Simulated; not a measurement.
**87Sr NMR of the central transition in Sr5Ti2N6**

Cell: a computed structure from the Materials Project (it need not be an observed phase), taken as it stands.

Space group C2/c (No. 15); a = 10.6054, b = 6.8529, c = 13.5960 Å, β = 102.01°.

| site | Wyckoff | site symmetry | x | y | z |
| --- | --- | --- | --- | --- | --- |
| Sr1 | 8f | 1 | 0.5391 | 0.2375 | 0.0016 |
| Sr5 | 8f | 1 | 0.1560 | 0.8787 | 0.7219 |
| Sr9 | 4e | 2 | 0.5000 | 0.8559 | 0.7500 |
| Ti | 8f | 1 | 0.7759 | 0.1085 | 0.5712 |
| N15 | 8f | 1 | 0.9445 | 0.0137 | 0.6238 |
| N19 | 8f | 1 | 0.6476 | 0.0247 | 0.6439 |
| N23 | 8f | 1 | 0.2885 | 0.8940 | 0.5744 |

One atom of each set is listed; the run and its k-mesh use a cell of 26 atoms with edges of 6.31, 6.31, 13.60 Å.

Computed with an electronic-structure code: DFT, LDA, plane waves and PAW, scalar-relativistic, 420 eV cutoff, Γ-centred 5×5×2 k-points, Fermi–Dirac smearing 0.02 eV.

87Sr has I = 9/2 and Q = 305.0 mb (Pyykkö 2018); at 23.5 T its Larmor frequency is ν₀ = 43.5 MHz. Only the quadrupole interaction is simulated: positions count from each site's isotropic chemical shift, and shift anisotropy, dipolar and J coupling are left out.

Question: Simulate the second-order pattern (static powder, Gaussian broadening 70 kHz) of site Sr5 (5 N at 2.53–2.71 Å).

Answer: The calculation gives C_Q = 81.2 MHz and η = 0.48, so ν_Q = 3.38 MHz and the centre of gravity lies at -5203 ppm (-226 kHz).

offset (kHz), height and a bar:
```
  -1123.6          0 
  -1047.9         16 #####
   -972.2         41 ############
   -896.5         45 #############
   -820.8         47 ##############
   -745.1         51 ###############
   -669.4         54 ################
   -593.7         59 ##################
   -518.0         67 ####################
   -442.3         80 ########################
   -366.6        100 ##############################
   -290.9         84 #########################
   -215.2         73 ######################
   -139.5         69 #####################
    -63.8         68 ####################
     11.9         66 ####################
     87.6         59 ##################
    163.3         69 #####################
    239.0         97 #############################
    314.7         72 ######################
    390.4         46 ##############
    466.1         39 ############
    541.8         14 ####
    617.5          0
```

At this cell the LDA pressure is -5 GPa, so with LDA the cell would shrink if it were relaxed. The largest force is 0.6 eV/Å, so the atoms aren't at the calculated equilibrium and relaxing them would move these values. Without spin–orbit coupling (the program notes it for Sr) the gradients can shift by some per cent, and by up to a factor of two, as the program warns.

Cost: the run behind this (26 atoms in its input) needed 71 s of wall time on 2 threads of Arm Neoverse V1, with a peak memory of 1.5 GiB. Command: `dft run input.yaml --threads 2 --pin off --max-ram 5120MiB --backend cpu --events-out ev --progress --plain --runs-dir out`. The host was shared, so the time is rough. The program was a development build.
